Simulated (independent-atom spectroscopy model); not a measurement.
Calculated: angle-resolved photoelectron peak ratio of a uniform film on a substrate, with effective attenuation lengths from TPP-2M inelastic mean free paths (nominal band gaps) corrected for elastic scattering by the single-scattering albedo, Dirac-Hartree-Slater cross sections, magic-angle geometry in the dipole approximation. Angles are from the surface normal. Film V (6.06 g/cm³) on Si (2.33 g/cm³), photon energy 5414.7 eV, peaks V 2s (film) and Si 1s (substrate).

Attenuation lengths: 6.04 nm for the film peak in the film, 4.66 nm for the substrate peak in the film and 6.42 nm in the substrate.

**Question.** The model is R = R∞·[1 − exp(−d/(L_f cos θ))]/exp(−d/(L_s cos θ)), with L_f and L_s the lengths of the film and substrate peaks in the film, and R∞ = 0.4899 the ratio of the two bulk signals. How thick is the film?

```tsv
emission angle (°)	film/substrate ratio
0	7.03
10	7.37
20	8.55
30	11.2
40	17.5
45	24.0
50	36.1
55	61.7
```

**Answer.** d = 13 nm. At normal emission 1 − exp(−d/L_f) = 0.884 and exp(−d/L_s) = 0.0616, which gives R ≈ 7.03.
